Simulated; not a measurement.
**How far is this NbP2 from the hull?**

All numbers below come from an electronic-structure code, DFT PBE, scalar-relativistic, plane waves, PAW. Settings: cutoff 420 eV, Γ-centred meshes spaced at most about 0.3 Å⁻¹, and about 0.25 Å⁻¹ or finer for metals (2π included), Gaussian smearing. No spin polarisation.

Formation energies are uncorrected and refer to the elements' standard structures at the same level. The references include black phosphorus.

These are static total energies at zero pressure. The reference form of P is held partly by dispersion forces, which this level lacks.

The competitors are the elements and 6 reference phases of this chemical system (from databases or known types: Nb2P, Nb3P, Nb5P3, Nb7P4, NbP, NbP2), relaxed at the same level; other known phases may be missing.

The candidate was reached from: random cell.

```yaml
crystal:
  lattice:
    - [4.61371, 0.00000, 0.00000]
    - [-2.30686, 3.99559, 0.00000]
    - [0.00000, 0.00000, 2.56095]
  atoms:
    - { symbol: Nb, position: [0.00000, 0.00000, 0.00000] }
    - { symbol: P, position: [0.33333, 0.66667, 0.00000] }
    - { symbol: P, position: [0.66667, 0.33333, 0.00000] }
```

Problem. Where does it stand against these competitors?

Solution. Not the lowest form: another structure of the same formula lies lower. Its formation energy is 0.002 eV/atom. The lowest competing phase at this composition is this:

| phase | space group | source | share of atoms | ΔE_f (eV/atom) |
| --- | --- | --- | --- | --- |
| NbP2 | C2/m (No. 12) | Materials Project | 1.0000 | -0.729 |

The candidate lies 0.73 eV/atom above this phase. The candidate matches no cell in the subsets of the Crystallography Open Database and the Materials Project at hand. A phase this far over the hull is unlikely to be made.
